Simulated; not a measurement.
Energy ranking of RhCl4 structures

Theory: DFT PBE, scalar-relativistic, plane waves, PAW. Settings: cutoff 420 eV, Γ-centred meshes spaced at most about 0.3 Å⁻¹, and about 0.25 Å⁻¹ or finer for metals (2π included), Gaussian smearing. Spin is collinear in cells that carry moments; the others ran without spin or lost their moments.

The zero of energy is the elements' standard structures at the same level (Cl₂ as a molecule); no fitted shifts are applied.

Temperature and zero-point effects are left out. Larger cells and other orderings weren't all tried, so the list isn't exhaustive. No dispersion correction is applied, so the spacing and binding between layers, chains or molecules are poorly described (Cmmm, I4/mmm, P-42m), and this can change margins and order among such cells. In P-42m an odd number of electrons in the primitive cell allows no gap without spin; a larger cell or a magnetic state could open one. A magnetic state wasn't ruled out in cells without spin, among them P-42m. The magnetic state reached may not be the lowest.

Invented guesses were relaxed alike, and ends that match in structure, energy and magnetic state were merged. ΔE counts from the first row. Coordination counts Cl atoms around Rh (those within 1.25 times the shortest such distance or 1.15 times the sum of covalent radii, 1.27 where that leaves under three). The ends were matched against large subsets of the Crystallography Open Database and the Materials Project, so a missing match doesn't prove that a structure is unreported.

```tsv
#	reached from	type and space group	atoms	Å³/atom	coordination	ΔE (meV/atom)	gap on mesh (eV)	moments	in databases
1	OsCl4 type (Cmmm)	Cmmm (No. 65)	10	28.1	Rh 6	0	0.00	opposed, 0.2 μB	no match
2	PbF4 type (I4/mmm)	I4/mmm (No. 139)	5	26.1	Rh 6	241	0.00	parallel, 0.9 μB	no match
3	random cell	P-42m (No. 111)	5	33.4	Rh 4	255	0.00	none	no match
```

The lowest: Space group Cmmm (No. 65), orthorhombic, a = 8.377 Å, b = 9.737 Å, c = 3.449 Å. Around Rh lie 6 Cl at 2.28–2.36 Å; around Cl on a site of symmetry m2m lie 2 Rh at 2.36 Å; Cl on a site of symmetry 2mm is surrounded by 1 Rh at 2.28 Å. The opposed moments need a cell of 10 atoms. Its energy over the elements is −0.48 eV/atom. Whether it is stable depends on the other phases of the system, which aren't compared here. An observed structure of this formula, if there is one, may be missing.

```cif
data_structure
_symmetry_space_group_name_H-M 'Cmmm'
_symmetry_Int_Tables_number 65
_cell_length_a 8.3769
_cell_length_b 9.7366
_cell_length_c 3.4491
_cell_angle_alpha 90.000
_cell_angle_beta 90.000
_cell_angle_gamma 90.000
_cell_volume 281.31
loop_
_atom_site_label
_atom_site_type_symbol
_atom_site_symmetry_multiplicity
_atom_site_Wyckoff_symbol
_atom_site_fract_x
_atom_site_fract_y
_atom_site_fract_z
_atom_site_occupancy
Rh1 Rh 2 a 0.00000 0.00000 0.00000 1
Cl1 Cl 4 j 0.50000 0.66570 0.50000 1
Cl2 Cl 4 g 0.27249 0.00000 0.00000 1
```

The second: Space group I4/mmm (No. 139), tetragonal, a = 4.869 Å, c = 11.021 Å. Rh has 2 Cl at 2.25 Å and 4 Cl at 2.43 Å; around Cl on a site of symmetry mmm lie 2 Rh at 2.43 Å; Cl on a site of symmetry 4mm has 1 Rh at 2.25 Å. Counting Cl atoms around Rh, the first and the second both have Rh 6. Cells relaxed within their symmetry can be saddle points.

```xyz
5
Lattice="-2.4347 2.4347 5.5104 2.4347 -2.4347 5.5104 2.4347 2.4347 -5.5104" Properties=species:S:1:pos:R:3 pbc="T T T"
Rh    0.0000    0.0000    0.0000
Cl    0.0000    2.4347    0.0000
Cl    2.4347    0.0000    0.0000
Cl    0.0000    0.0000    2.2495
Cl    0.0000    0.0000    8.7712
```

Some structure types and database cells were kept out of the candidates from the start, so a known form may be missing.
